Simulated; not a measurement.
**Mg3Pa, relaxed from a TiAl3-type start to space group Fm-3m (read at 0.02 Å)**

The computed numbers are results of PBEsol, scalar-relativistic (collinear spin) in a plane-wave PAW code at 420 eV, 8×8×8 k-mesh, Gaussian smearing of 0.05 eV; PAW files: the program's generated set soft_2.

```
Pa Mg
1.0
    -2.53964    2.53964    3.60420
     2.53964   -2.53964    3.60420
     2.53964    2.53964   -3.60420
Pa Mg
1 3
Direct
  0.00000 0.00000 0.00000
  0.50000 0.50000 0.00000
  0.75000 0.25000 0.50000
  0.25000 0.75000 0.50000
```

This is a trial structure made by placing the elements on a prototype's sites, so it needn't be the stable form.

Magnetic state: ferromagnetic, site spin moments Pa 0.74 μB.

The cell above was scaled in volume, and shape and atoms were relaxed at each volume within its symmetry. Energies are counted from the cell above.

The cell is relaxed to zero pressure at this level.

```json
{"V (Å³/atom)": "22.316", "ΔE (meV/atom)": "6.27", "P from the stress (GPa)": "2.24"}
{"V (Å³/atom)": "22.781", "ΔE (meV/atom)": "1.52", "P from the stress (GPa)": "1.06"}
{"V (Å³/atom)": "23.246", "ΔE (meV/atom)": "0.00", "P from the stress (GPa)": "0.00"}
{"V (Å³/atom)": "23.711", "ΔE (meV/atom)": "1.39", "P from the stress (GPa)": "-0.96"}
{"V (Å³/atom)": "24.176", "ΔE (meV/atom)": "5.42", "P from the stress (GPa)": "-1.83"}
```

Problem. Do the energies and the pressures agree? Compare −ΔE/ΔV between neighbouring points (1 meV/Å³ = 0.1602 GPa) with the mean of their pressures.

Solution. 
```json
{"interval (Å³/atom)": "22.32 to 22.78", "−ΔE/ΔV (GPa)": "1.6", "mean P (GPa)": "1.7"}
{"interval (Å³/atom)": "22.78 to 23.25", "−ΔE/ΔV (GPa)": "0.5", "mean P (GPa)": "0.5"}
{"interval (Å³/atom)": "23.25 to 23.71", "−ΔE/ΔV (GPa)": "-0.5", "mean P (GPa)": "-0.5"}
{"interval (Å³/atom)": "23.71 to 24.18", "−ΔE/ΔV (GPa)": "-1.4", "mean P (GPa)": "-1.4"}
```
They differ by 0.01 GPa at most.

Problem. What do the two routes give for V0, B0 and B0′?

Solution. A third-order Birch–Murnaghan fit of the energies: V0 = 23.25 Å³/atom, B0 = 50 GPa, B0′ = 4.0. A polynomial of P in ln V, with B = −dP/d ln V at P = 0: V0 = 23.25 Å³/atom, B0 = 50 GPa, B0′ = 4.1.

The largest spin moment goes from 0.68 to 0.81 μB along the curve.

B0·V0 = 50.2 GPa × 23.25 Å³ = 7.28 eV/atom sets the scale: near the minimum ΔE ≈ ½ B0 V0 x², with x = V/V0 − 1, and a pressure of 0.5 GPa squeezes the volume by about 1 %. At the ends of the curve: x = −4.0 % predicts 5.9 meV/atom and the run gives 6.3; x = +4.0 % predicts 5.8 meV/atom and the run gives 5.4. The lopsidedness is anharmonic: atoms resist being pushed together more than being pulled apart.

The moment grows with the volume: wider spacing narrows the bands, and exchange then polarises them more fully.

These numbers lack spin–orbit coupling. The run wasn't fully tested for a lower electronic state. Site moments are of spin, integrated over atomic spheres. No antiparallel order was tried. The run is a metal.

Timing: 5 of the runs behind this (inputs of 4 atoms) took 18 to 34 s of wall time each (median 19 s), on 4 threads (processor not recorded). The program was a development build.
